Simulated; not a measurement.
## ThTe in the PtS-type structure

Computed with an electronic-structure code (plane waves, PAW, 420 eV cutoff): PBEsol, scalar-relativistic, no spin polarisation, 8×8×4 k-mesh, Gaussian smearing of 0.05 eV. The datasets are the program's generated set soft_2.

```
Th Te
1.0
     3.86614    0.00000    0.00000
     0.00000    3.86614    0.00000
     0.00000    0.00000    9.77238
Th Te
2 2
Direct
  0.00000 0.50000 0.00000
  0.50000 0.00000 0.50000
  0.00000 0.00000 0.25000
  0.00000 0.00000 0.75000
```

This is a trial structure; measured cells of the compound in the Crystallography Open Database are in space group Pm-3m.

At this volume the pressure is -0.76 GPa; it isn't quite the equilibrium of this level of theory.

The cell has space group P4_2/mmc (read at 0.01 Å). In it the stress is -0.73, -0.73, -0.84, 0.00, 0.00, 0.00 GPa, so the shape isn't fully relaxed, and the largest force component 0.000 eV/Å. Each change below starts from this cell, without further relaxation. Stress is in GPa, positive in compression, in the order xx, yy, zz, yz, xz, xy; energies are counted from the cell above and are free energies with the smearing's entropy, which match forces and stress in a metal.

Q: What happens when atom 2 (Th) is moved by 0.20 Å along y?

A: The energy changes by -15.5 meV per cell, and the force on it along the shift is 0.153 eV/Å (−F/u = -0.76 eV/Å²). Stress: -0.92, -0.75, -1.13, 0.00, 0.00, 0.00.
```tsv
atom	Fx (eV/Å)	Fy	Fz
Th1	0.000	0.005	0.000
Th2	0.000	0.153	0.000
Te3	0.000	-0.079	0.053
Te4	0.000	-0.079	-0.053
```

Q: What stress follows from an engineering strain of -2 % in xy, atoms carried along?

A: -0.74, -0.74, -0.83, 0.00, 0.00, -0.22 GPa; the energy changes by -2.0 meV per cell.
The stress changes with the wrong sign for a stable crystal (a clamped-atom constant of about -10.8 GPa), so the cell is unstable against this strain on this mesh; in a metal a finer mesh can change the sign.

No spin–orbit coupling, a notable omission for heavy elements.

Cost: 3 timed runs behind this (PBEsol single point; inputs of 4 atoms) took 5.4 to 18 s of wall time each, on 4 threads (processor not recorded). The program was a development build.
